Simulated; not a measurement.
**Predicting hole mass from gap**

Computed values for 6 crystals follow; one value of hole mass is withheld.

Computed with a plane-wave PAW program, with an older set of its potentials. gap: HSE06, from the band-transport run; hole mass: HSE06, conductivity mass at 300 K from full bands, harmonic mean over directions. Band-transport values of all rows: cell and atoms relaxed with PBEsol.

WO3 (ReO3 type) is an idealised cubic cell; real WO3 has tilted octahedra with off-centre W. Spin–orbit coupling is left out of all rows.

| crystal | E_g (eV) | hole mass (mₑ) |
|---|---|---|
| Mg2Si (Fm-3m) | 0.56 | 0.37 |
| Si (diamond type) | 1.13 | 0.32 |
| WO3 (ReO3 type) | 1.72 | ? |
| CdSe (zinc blende) | 1.55 | 0.71 |
| ZnS (wurtzite) | 3.53 | 1.0 |
| Mg2Ge (anti-fluorite) | 0.51 | 0.34 |

### Question
Use the 5 complete rows to fit a straight line of ln(hole mass) on ln(gap), then estimate hole mass for WO3 (ReO3 type).

### Answer
Logarithms (x, y): Mg2Si (−0.580, −0.994); Si (0.122, −1.139); CdSe (0.438, −0.342); ZnS (1.261, 0.000); Mg2Ge (−0.673, −1.079). Means: x̄ = 0.114, ȳ = −0.711. Sums of products about the means: Sxx = 2.522, Sxy = 1.418. Slope k = 1.418/2.522 = 0.562; intercept c = −0.711 − (0.562) × 0.114 = −0.775; r² = 0.77. For WO3 (ReO3 type), x = 0.542, so y = −0.775 + (0.562) × 0.542 = −0.47 and hole mass = e^(−0.47) = 0.63 mₑ.

The calculation gives 1.8 mₑ, a factor of 2.86 above the estimate. The fitted rows scatter by a factor of 1.33 (standard error of the fit), so this miss is over twice the scatter, in the logarithm; the row farthest from the line is Si. The usual reason for the trend: wider gaps weaken the mixing of valence and conduction states, and small anions give narrow p bands. The line is a summary of these rows, no law.

Where several phases of a formula are at hand, those over 0.1 eV/atom above the lowest were not drawn (by r²SCAN where it compared them, else by the largest value; a layered or molecular lowest phase counts only with a dispersion term); other phases could lie lower still. Crystals of Pb, Bi, Tl or Hg, those whose gap spin–orbit coupling moves by over 0.3 eV, and those of Te, I or Sb with no such test at hand were not drawn. The rows are a sample with a lean to familiar crystals, kept because the fitted rows follow a line with r² over 0.75 in the expected sense, which many samples do not; the withheld row is never an end of the range. Limits of the draw: gap over 0.5 eV, mass under 8 mₑ; for masses, a gap over 0.5 eV at their level and directions within a factor of 2; no unfamiliar magnets, and cubic perovskites only if shown or known to be stable. As a rule kept out of such tables: 4f compounds, open-shell compounds run without a Hubbard term, cells found unstable in the tests at hand, cells close to a higher symmetry, and runs set to a pressure or over 12 % in volume from the crystal's fullest run.
